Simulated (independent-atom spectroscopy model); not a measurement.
Simulated: angle-resolved photoelectron peak ratio of a uniform film on a substrate, with effective attenuation lengths from TPP-2M inelastic mean free paths (nominal band gaps) corrected for elastic scattering by the single-scattering albedo, Dirac-Hartree-Slater cross sections, magic-angle geometry in the dipole approximation. Angles are from the surface normal. Film InP (4.81 g/cm³) on SiC (3.21 g/cm³), photon energy 9251.7 eV, peaks In 2p3/2 (film) and Si 1s (substrate).

Attenuation lengths: 8.48 nm for the film peak in the film, 11.0 nm for the substrate peak in the film and 11.2 nm in the substrate.

Q: The model is R = R∞·[1 − exp(−d/(L_f cos θ))]/exp(−d/(L_s cos θ)), with L_f and L_s the lengths of the film and substrate peaks in the film, and R∞ = 1.895 the ratio of the two bulk signals. How thick is the film?

| emission angle (°) | film/substrate ratio |
| --- | --- |
| 0 | 4.83 |
| 10 | 4.95 |
| 20 | 5.34 |
| 30 | 6.13 |
| 40 | 7.64 |
| 45 | 8.89 |
| 50 | 10.8 |
| 55 | 13.8 |

A: d = 13 nm. At normal emission 1 − exp(−d/L_f) = 0.784 and exp(−d/L_s) = 0.308, which gives R ≈ 4.83.
